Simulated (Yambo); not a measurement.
A free-standing CdI₂ monolayer (symmetry P-3m1, slab cell 16.4 Å high), G0W0@PBEsol in Yambo with this input:

```
rim_cut
gw0
dyson
el_el_corr
HF_and_locXC
ppa
em1d
rim_w
RandQpts= 1000000
RandGvec= 2 Ry
CUTGeo= "slab z"
EXXRLvcs= 102 Ry
VXCRLvcs= 408 Ry
Chimod= "HARTREE"
% BndsRnXp
 5 | 126 |
%
NGsBlkXp= 6 Ry
% LongDrXp
 1.0 | 1.0 | 0.0 |
%
RandGvecW= 786 mRy
PPAPntXp= 27.2114 eV
% GbndRnge
 1 | 126 |
%
GTermKind= "BG"
DysSolver= "n"
ExtendOut
```

On a 6×6×1 mesh, with wavefunctions cut at 102 Ry, the gap (Γ → M) is 4.533 eV and the valence edge shifts by -1.001 eV.

Problem. What happens with this change: no stochastic integration of W?

Solution. The gap rises by 0.742 eV, to 5.275 eV; the shift of the valence edge becomes -1.378 eV. Without the stochastic integration, the mesh misses the sharp change of W near q = 0 in a layer: the 0.74 eV of that row are a sampling artefact. Neither run is shown to be the converged limit.

Spin-orbit coupling is not included.

Geometry relaxed with PBEsol; primitive cell a = b = 4.2207 Å, c = 16.4000 Å, α = β = 90.00°, γ = 120.00°.

This is a model layer cut from the bulk structure; whether it is stable on its own was not checked.

A shift is the quasiparticle energy of the state minus its PBEsol energy.
